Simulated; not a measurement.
**MoS2 with Zr replacing Mo: do the settings matter for the field gradients?**

Cell: a supercell of MoS2 (space group P6_3/mmc) built from a COD entry, with all atoms left at the host's positions.

Space group P-6m2 (No. 187); a = 9.5070, c = 12.3240 Å, γ = 120.00°.

```csv
site,Wyckoff,site symmetry,x,y,z
Zr,1a,-6m2,0.0000,0.0000,0.0000
Mo2,6l,m..,0.0000,0.3333,0.0000
Mo6,1c,-6m2,0.3333,0.6667,0.0000
Mo8,1e,-6m2,0.6667,0.3333,0.0000
Mo10,3k,mm2,0.1111,0.8889,0.5000
Mo12,3k,mm2,0.1111,0.5556,0.5000
Mo14,3k,mm2,0.4444,0.2222,0.5000
S19,2g,3m.,0.0000,0.0000,0.3730
S20,12o,1,0.0000,0.3333,0.3730
S24,2h,3m.,0.3333,0.6667,0.3730
S26,2i,3m.,0.6667,0.3333,0.3730
S28,6n,.m.,0.1111,0.8889,0.8730
S30,6n,.m.,0.1111,0.5556,0.8730
S32,6n,.m.,0.4444,0.2222,0.8730
```

One atom of each set is listed.

Reference run. All values are calculated (DFT, PBE, plane waves and PAW, scalar-relativistic, 420 eV cutoff, Γ-centred 3×3×2 k-points, Fermi–Dirac smearing 0.01 eV), not measured.

**Question.** The input is changed as follows: `scf.lower_state_search`: not typed → off; `scf.convergence.dr2_threshold`: not typed → 1e-06; `scf.initial_density.chi_scale`: not typed → 0.3. What happens to V_zz (10²¹ V/m²) and η?

**Answer.** 

```
site  V_zz reference  η reference  V_zz changed  η changed
  Zr           -8.59         0.00         -8.59       0.00
 Mo2           -6.22         0.63         -6.22       0.63
 Mo6           -6.69         0.00         -6.69       0.00
 Mo8           -6.71         0.00         -6.71       0.00
Mo10           -7.39         0.00         -7.39       0.00
Mo12           -7.26         0.01         -7.25       0.01
Mo14           -7.21         0.00         -7.21       0.00
 S19           -5.19         0.00         -5.19       0.00
 S20           -4.95         0.01         -4.95       0.01
 S28           -8.18         0.49         -8.18       0.49
 S30           -4.60         0.04         -4.60       0.04
 S32           -4.73         0.17         -4.73       0.17
```

No V_zz moves by more than 0.01. The table leaves out 2 of the 14 sites, with |V_zz| up to 4.95; their tensors move by 0.01 at most along any direction. The statements above cover all sites. SCF iterations: 11 and 10. New warnings: force scf threshold loose, stress scf threshold loose.

On the reference run: The run isn't spin-polarised, and a state with spin may lie lower. The defect repeats with the cell of 54 atoms, so it feels its images: sites between two images don't show the values beside a lone defect, and zeros or small values of η there can come from the images' arrangement. Mo and S carry a gradient in the pure host already, so the values there aren't the defect's effect alone. The defect cell has no gap above 0.1 eV on its mesh, so the values can hang on the smearing and the k-mesh. Without spin–orbit coupling (the program notes it for Mo and Zr) the gradients can shift by some per cent, and by up to a factor of two, as the program warns. The neighbours have not yet relaxed around the defect (largest force 1.5 eV/Å), so a real crystal will differ.

Of two timed runs behind this (inputs of 54 atoms), the shorter needed 49 s of wall time and the longer 51 s, on 4 threads of Intel Xeon 6975P-C (Granite Rapids). Launch command: `dft run input.yaml --threads 4 --pin off --max-ram 8192MiB --backend cpu --events-out ev --progress --plain --runs-dir out`. The machines were shared, so the times are rough. The program was a development build.
